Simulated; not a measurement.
# EuI2 with scf.convergence.dr2_threshold changed

Computed with a plane-wave PAW code (scalar-relativistic, PAW set soft_2): PBE, collinear spin, 420 eV cutoff, k-mesh 4×6×4. These are the settings of the reference run.

Cell:

```
Eu I
1.0
     8.50413    0.00000    0.00000
     0.00000    5.23504    0.00000
     0.00000    0.00000   10.63574
Eu I
4 8
Direct
  0.73817 0.25000 0.59452
  0.23817 0.25000 0.90548
  0.26183 0.75000 0.40548
  0.76183 0.75000 0.09452
  0.63848 0.25000 0.91080
  0.13848 0.25000 0.58920
  0.36152 0.75000 0.08920
  0.86152 0.75000 0.41080
  0.50312 0.25000 0.34536
  0.00312 0.25000 0.15464
  0.49688 0.75000 0.65464
  0.99688 0.75000 0.84536
```

The reference run of this cell is solved again as a single point with these keys changed:

| key | reference run | changed run |
| --- | --- | --- |
| scf.convergence.dr2_threshold | not typed | 1e-09 |

Question: How does the changed run end?

Answer: 

| quantity | reference run | changed run |
| --- | --- | --- |
| energy, changed less reference (meV an atom) | 0 | 0.0 |
| pressure (GPa) | 0.0 | 0.0 |
| largest force (eV/Å) | 0.00 | 0.00 |
| gap on the mesh (eV) | 1.08 | 1.08 |
| moment of the cell (μB) | 28.00 | 28.00 |

It took 14 iterations.

Caveats: the reference run: 4f shell without a U, which puts 4f levels too near the Fermi level; the reference run: open f or d shells may hold a state above the lowest; a single point, atoms not relaxed again; semilocal functionals make gaps too small and can close them.

Of two timed runs behind this (inputs of 12 atoms), the shorter needed 71 s of wall time and the longer 10 min, on 8 threads of Arm Neoverse V1. For example: PBE cell relaxation, 10 min. Launch command: `dft run input.yaml --threads 8 --pin off --max-ram 14336MiB --backend cpu --events-out ev --progress --plain --runs-dir out`. The hosts were shared with other jobs. The program was a development build.
